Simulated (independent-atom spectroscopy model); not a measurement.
Calculated core-loss signals from Born partial cross sections, each subshell integrated from its own tabulated edge; fine structure, white lines and giant resonances are missing. Listed are K, p, d and f edges from 35 to 3200 eV; where a pair is split by more than 0.35 of the window only the lower edge is given, and overlap of windows is ignored. Conditions: 100 keV beam, collection semi-angle 50 mrad, window 100 eV.

Question: Which composition gives this spectrum?

```
edge (eV)  relative intensity
       99               100.0
      346                45.9
      532                10.0
     1839                0.12
```

In this model the signal per atom, relative to the largest, is 1.00 for the peak at 99, 0.153 for the peak at 346, 0.0200 for the peak at 532.

A. CaSi₂O₅
B. Ca₃SiO₅
C. Ca₂SiO₄
D. Ca₂Si₂O₅

Answer: B. Assignments: 99 Si L2,3, 346 Ca L2,3, 532 O K, 1839 Si K. Intensity over signal per atom gives Si 100.0/1.00 ≈ 100, Ca 45.9/0.153 ≈ 300, O 10.0/0.0200 ≈ 500, in the ratio 1 : 3 : 5.
